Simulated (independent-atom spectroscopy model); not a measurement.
Calculated: refractive index n = 1 − δ + i β from Henke atomic scattering factors, independent atoms; the tables cover 30 eV to 30 keV.

The intended calculation: LaMnFeGe₂, density 7.252 g/cm³, photon energy 22162.9 eV.

Q: The run returned δ = 2.681e-03 and β = 8.044e-05. What was wrong with the input?

A: The density was typed in kg/m³, 1000 times too large, and δ and β scale with it. The sound input gives δ = 2.681e-06 and β = 8.044e-08. The typed input was:

```yaml
formula: LaMnFeGe2
density: 7252   # g/cm3
photon_energy: 22162.9   # eV
```
